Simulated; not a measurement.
This run works on a generated trial structure, not on a known crystal.

Input and command of a plane-wave DFT calculation:

```yaml
crystal:
  lattice:
    - [3.6248332016, 0.0, 0.0]
    - [-1.8124166008, 3.1391976371, 0.0]
    - [0.0, 0.0, 5.542332975]
  atoms:
    - { symbol: B, position: [0.6666666667, 0.3333333333, 0.7558469615] }
    - { symbol: B, position: [0.3333333333, 0.6666666667, 0.2441530385] }
    - { symbol: Pt, position: [0.6666666667, 0.3333333333, 0.3336161364] }
    - { symbol: Pt, position: [0.3333333333, 0.6666666667, 0.6663838636] }
    - { symbol: Pt, position: [0.0, 0.0, 0.0] }
basis:
  ecutwfc: 420
kpoints:
  mp_grid: { grid: [12, 12, 8] }
hamiltonian:
  xc: pbe
scf:
  occupations: { method: fermi_dirac, width: 0.15 }
output:
  forces: true
  stress: true
  eigenvalues: true
relax:
  adjacent_minimum: "off"
  f_tol: 0.001
  max_steps: 60
  cell: { stress_tol: 0.01 }
```

```bash
dft run input.yaml --threads 1 --pin off --max-ram 2560MiB --backend cpu --events-out ev --progress --plain --runs-dir out
```

Processor: Arm Neoverse V1, 1 thread, on a host shared with other jobs.

Estimate time, memory and problem size.

About 100 s, peak memory 0.49 GiB. It solves 37 bands at 131 k points (after reduction by symmetry) with about 1195 plane waves (on the last cell), in 40 SCF iterations over 6 ionic steps.
